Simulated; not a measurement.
The cell below belongs to a search over invented structures; it isn't taken from experiment.

Input and command of a plane-wave DFT calculation:

```yaml
crystal:
  lattice:
    - [1.8681986945, 1.0786050192, 7.5974471843]
    - [-1.8681986945, 1.0786050192, 7.5974471843]
    - [0.0, -2.1572100384, 7.5974471843]
  atoms:
    - { symbol: Ti, position: [0.0, 0.0, 0.0], spin: 1.67 }
    - { symbol: Br, position: [0.5966326518, 0.5966326518, 0.5966326518] }
    - { symbol: Br, position: [0.4033673482, 0.4033673482, 0.4033673482] }
basis:
  ecutwfc: 500
kpoints:
  mp_grid: { grid: [12, 12, 12] }
hamiltonian:
  xc: r2scan
scf:
  occupations: { method: gaussian, width: 0.1 }
output:
  forces: true
  stress: true
  eigenvalues: true
  populations: true
magnetization:
  spin_polarized: true
```

```bash
dft run input.yaml --threads 1 --pin off --max-ram 2560MiB --backend cpu --events-out ev --progress --plain --runs-dir out
```

Processor: Arm Neoverse V2, 1 thread, on a host shared with other jobs.

**Question.** How long does it run, and how much memory does it take?

**Answer.** About 3.2 min, peak memory 1.6 GiB. 
